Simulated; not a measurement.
Si3Bi4O12 in space group I-43d (No. 220; Si on 12a, Bi on 16c, O on 48e) under volume change, the unnamed program at the PBEsol level (PAW), shape and atoms relaxed at each volume.

```
V (Å³/atom)  E − E(relaxed) (meV/atom)  P (GPa)  gap on the k-mesh (eV)
-----------  -------------------------  -------  ----------------------
13.009                            29.5     8.18                    4.13
13.438                            12.2     4.89                    4.08
13.866                             2.8     2.19                    4.04
14.295                             0.0     0.00                    3.98
14.724                             2.4    -1.74                    3.93
15.153                             9.0    -3.07                    3.89
15.582                            18.5    -4.05                    3.86
```

Problem. What does a third-order Birch–Murnaghan fit give for V₀, B₀ and B′?

Solution. V₀ = 14.30 Å³/atom, B₀ = 63.6 GPa, B′ = 6.7.

Problem. What is the average slope of the gap against ln V over the whole range of volumes, and what pressure coefficient does it give with B₀?

Solution. dE_g/d ln V ≈ -1.5 eV, so dE_g/dP ≈ −(dE_g/d ln V)/B₀ ≈ 24 meV/GPa (for the gap sampled on this mesh). The points next to equilibrium alone give a somewhat steeper slope.

The workflow started from a Materials Project entry (that database holds measured and hypothetical structures alike); the Crystallography Open Database files this formula in space group No. 220, but the cells were not matched. Its standing as an ambient phase is unchecked. The cell was relaxed with PBEsol under the symmetry of its start; whether a distortion lowers the energy is not shown. Spin–orbit coupling is left out wherever it is not named.

Potentials: the later of the program's two PAW sets.
